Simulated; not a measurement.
Input:

Input:
```yaml
crystal:
  lattice:
    - [9.2892643237, 0.0, 0.0]
    - [-4.6446321619, 8.0447388868, 0.0]
    - [0.0, 0.0, 4.5340184644]
  atoms:
    - { symbol: Mo, position: [0.1760029772, 0.1457576058, 0.25] }
    - { symbol: Mo, position: [0.0302453714, 0.1760029772, 0.75] }
    - { symbol: Mo, position: [0.8542423942, 0.0302453714, 0.25] }
    - { symbol: Mo, position: [0.8239970228, 0.8542423942, 0.75] }
    - { symbol: Mo, position: [0.9697546286, 0.8239970228, 0.25] }
    - { symbol: Mo, position: [0.1457576058, 0.9697546286, 0.75] }
    - { symbol: Tl, position: [0.6666666667, 0.3333333333, 0.25] }
    - { symbol: Tl, position: [0.3333333333, 0.6666666667, 0.75] }
    - { symbol: Te, position: [0.0640754773, 0.3736740594, 0.25] }
    - { symbol: Te, position: [0.6904014179, 0.0640754773, 0.75] }
    - { symbol: Te, position: [0.6263259406, 0.6904014179, 0.25] }
    - { symbol: Te, position: [0.9359245227, 0.6263259406, 0.75] }
    - { symbol: Te, position: [0.3095985821, 0.9359245227, 0.25] }
    - { symbol: Te, position: [0.3736740594, 0.3095985821, 0.75] }
kpoints:
  mp_grid: { grid: [5, 5, 9] }
  band_path:
    path:
      - [[0.0, 0.0, 0.0], [0.5, 0.0, 0.0], [0.3333333333, 0.3333333333, 0.0], [0.0, 0.0, 0.0], [0.0, 0.0, 0.5], [0.5, 0.0, 0.5], [0.3333333333, 0.3333333333, 0.5], [0.0, 0.0, 0.5]]  # Γ-M-K-Γ-A-L-H-A
      - [[0.5, 0.0, 0.5], [0.5, 0.0, 0.0]]  # L-M
      - [[0.3333333333, 0.3333333333, 0.5], [0.3333333333, 0.3333333333, 0.0]]  # H-K
    npoints: 7
basis: { xc_grid: 2 }
hamiltonian:
  xc: lda
  pseudopotentials: { kind: paw }
scf:
  n_extra_bands: 28
  convergence: { dr2_threshold: 0.0000000001 }
  occupations: { method: gaussian, width: 0.05 }
checkpoint: { write: metal.run }
output:
  forces: true
  stress: true
  eigenvalues: true
  cutoff_correction: 700 eV
  dos:
    e_range: [-15.0, 12.0]
    de: 0.05
    nscf_kmesh: { grid: [8, 8, 14] }
    projected: { site_lists: { cell: [Mo, Te, Tl] } }
```

Output (shortened):

```
Pseudopotential: Mo, paw, valence charge 14
Pseudopotential: Tl, paw, valence charge 13
Pseudopotential: Te, paw, valence charge 16
Functional definition: SPW92
Crystal: 14 atoms, lattice volume = 338.826 Å³
Basis set: ecut = 420 eV, 6627 PW (Γ), exchange–correlation on 128×128×64 points (8 copies of the dense FFT grid, shifted against one another)
Bands: 131, of which v1, the nominal top of the filled ones, is band 103 counted from 1 (102 counted from 0)
Symmetry: 12 space group operations
Space group: P63/m (ITA 176), of the structure as read, at distance tolerance 7.0e-5 Å
k-points: 25 of 225
SCF iter   1: F=—  HF=-92317.275997 eV  |F-HF|=—  |Δ(HF+E_count)|=         —  Δρ=8.33e-3  dr2=4.59e-1  ethr=1.77e-3  ⟨swp⟩=6.0  Hψ=11890  notcnv=0  defer=2
preconditioner: auto → Resta (q_TF=auto, 2.511 Å⁻¹)
SCF iter   2: F=—  HF=-92317.230355 eV  |F-HF|=—  |Δ(HF+E_count)|=   4.56e-2  Δρ=4.36e-3  dr2=1.06e-1  ethr=2.23e-4  ⟨swp⟩=1.1  Hψ=3777  notcnv=0  defer=240
SCF iter   3: F=—  HF=-92317.215779 eV  |F-HF|=—  |Δ(HF+E_count)|=   1.46e-2  Δρ=5.92e-4  dr2=1.23e-3  ethr=5.13e-5  ⟨swp⟩=2.0  Hψ=3543  notcnv=0  defer=240
SCF iter   4: F=—  HF=-92317.215541 eV  |F-HF|=—  |Δ(HF+E_count)|=   2.38e-4  Δρ=1.28e-4  dr2=8.33e-5  ethr=5.95e-7  ⟨swp⟩=2.0  Hψ=3977  notcnv=0  defer=240
SCF iter   5: F=—  HF=-92317.215540 eV  |F-HF|=—  |Δ(HF+E_count)|=   1.99e-7  Δρ=3.85e-5  dr2=1.08e-5  ethr=4.04e-8  ⟨swp⟩=2.0  Hψ=5161  notcnv=0  defer=240
SCF iter   6: F=—  HF=-92317.215904 eV  |F-HF|=—  |Δ(HF+E_count)|=   3.64e-4  Δρ=9.98e-6  dr2=5.52e-7  ethr=5.25e-9  ⟨swp⟩=2.0  Hψ=4160  notcnv=0  defer=384
SCF iter   7: F=—  HF=-92317.215904 eV  |F-HF|=—  |Δ(HF+E_count)|=   7.26e-8  Δρ=2.30e-6  dr2=2.29e-8  ethr=2.68e-10  ⟨swp⟩=2.0  Hψ=3972  notcnv=0  defer=384
SCF iter   8: F=—  HF=-92317.215904 eV  |F-HF|=—  |Δ(HF+E_count)|=  2.47e-10  Δρ=5.39e-7  dr2=1.82e-9  ethr=1.11e-11  ⟨swp⟩=2.0  Hψ=3977  notcnv=0  defer=384
SCF iter  10: F=-92317.215904 eV  HF=-92317.215904 eV  |F-HF|=0.00e0  |Δ(HF+E_count)|=  2.91e-11  Δρ=4.53e-8  dr2=7.13e-12  ethr=1.00e-12  ⟨swp⟩=10.1  Hψ=14738  notcnv=0
SCF 1 converged in 10 iterations: F = -92317.215904 eV  dr2 = 7.13e-12
NSCF: frozen V_eff on 66 k-points
NSCF: frozen V_eff on 96 k-points
SCF converged after 10 iterations
Free energy (F): -92317.215904 eV
Harris-Foulkes:  -92317.215904 eV  (|F-HF|=0.00e0)
Internal energy: -92317.215904 eV  (E = F + TS)
E sigma→0 (E₀):  -92317.215904 eV
Entropy (-TS):    0.000000 eV ( 0.000 meV/atom)
Estimated correction to a cutoff of 700 eV: -0.013342 eV
Fermi energy:    12.980341 eV
--- Per-component energies (eV) ---
  E_band       = -2133.568122
  E_kinetic    = 4428.263935
  E_local      = -20237.364042  (includes V_loc(G=0)·N_el)
  E_nonlocal   = -288.371449
  E_hartree    = 9998.429617
  E_xc         = -2304.245941
  E_vxc        = -2298.593999  (∫ρ·V_xc dr)
  E_paw        = -65336.351694  (= ΣΔE_a)
  E_vpaw       = -3734.360526  (= ΣTr[D̂ρ^β])
  E_aug_tail   = -0.001080  (compensation charges beyond the density's cutoff)
  E_ewald      = -18584.200993
  E_core_change = 6.625743  (= ΣΔE_core)
  E_smearing   =  0.000000  (= −TS)
  E_closure    =  0.000000  (closes the sum)
  Σ components = -92317.215904   (vs F -92317.215904, Δ=0.00e0)
  [band-id]    e_kinetic+e_local+e_nonlocal+2·e_hartree+e_vxc+e_vpaw+e_augmentation_tail = -2133.567927   (vs E_band -2133.568122, Δ=1.95e-4)
--- Forces (eV/Å), atoms counted from 1 ---
  atom   1  Mo     0.00016214     0.00017145     0.00000000
  atom   2  Mo    -0.00006741     0.00022614     0.00000000
  atom   3  Mo    -0.00022955     0.00005469     0.00000000
  atom   4  Mo    -0.00016214    -0.00017145     0.00000000
  atom   5  Mo     0.00006741    -0.00022614     0.00000000
  atom   6  Mo     0.00022955    -0.00005469     0.00000000
  atom   7  Tl     0.00000000     0.00000000     0.00000000
  atom   8  Tl     0.00000000     0.00000000     0.00000000
  atom   9  Te     0.00022012    -0.00027687     0.00000000
  atom  10  Te     0.00034984     0.00005219     0.00000000
  atom  11  Te     0.00012972     0.00032906     0.00000000
  atom  12  Te    -0.00022012     0.00027687     0.00000000
  atom  13  Te    -0.00034984    -0.00005219     0.00000000
  atom  14  Te    -0.00012972    -0.00032906     0.00000000
  max |Σ_I F_I| component: 3.25e-19 eV/Å
--- Stress (GPa, compression-positive) ---
       -0.000445       0.000000       0.000000
        0.000000      -0.000445       0.000000
        0.000000       0.000000       0.001013
  P = ⅓ Tr σ = 0.0000 GPa (0.000 kbar)
--- Band table (eV; the first three rows and the last of 25) ---
  k-point 0: bands = ["-48.1422", "-47.9498", "-47.9498", "-47.9056", "-47.8327", "-47.8327", "-24.0639", "-24.0528", "-24.0528", "-24.0517", "-24.0517", "-24.0515", "-24.0515", "-24.0449", "-24.0449", "-24.0421", "-24.0411", "-24.0393", "-24.0296", …
  k-point 1: bands = ["-48.1352", "-47.9463", "-47.9463", "-47.9129", "-47.8362", "-47.8362", "-24.0613", "-24.0529", "-24.0529", "-24.0523", "-24.0523", "-24.0498", "-24.0498", "-24.0444", "-24.0444", "-24.0426", "-24.0409", "-24.0389", "-24.0293", …
  k-point 2: bands = ["-48.1150", "-47.9362", "-47.9362", "-47.9338", "-47.8464", "-47.8464", "-24.0553", "-24.0531", "-24.0531", "-24.0522", "-24.0522", "-24.0470", "-24.0470", "-24.0434", "-24.0431", "-24.0431", "-24.0405", "-24.0384", "-24.0285", …
  k-point 24: bands = ["-48.0456", "-48.0045", "-47.9015", "-47.9015", "-47.8812", "-47.8812", "-24.0523", "-24.0522", "-24.0520", "-24.0519", "-24.0446", "-24.0439", "-24.0425", "-24.0424", "-24.0411", "-24.0408", "-24.0396", "-24.0393", "-24.0255", …
```

Cost: very roughly 7 core-minutes on shared cores.

Space group P6_3/m. The workflow started from an entry of the Crystallography Open Database (COD). Its standing as an ambient phase is unchecked. The LDA relaxation kept the symmetry of its start; its stability against distortions is not shown here. No spin polarisation was allowed. The crystal is a metal, but the 5×5×9 mesh misses its Fermi surface and shows a gap of 0.33 eV, hence the zero entropy term; the denser DOS mesh puts the Fermi energy at 13.11 eV. Scalar-relativistic: spin–orbit coupling is off unless named, which matters more the heavier the elements.

Potentials: the later of the program's two PAW sets.

The program is a plane-wave DFT code.
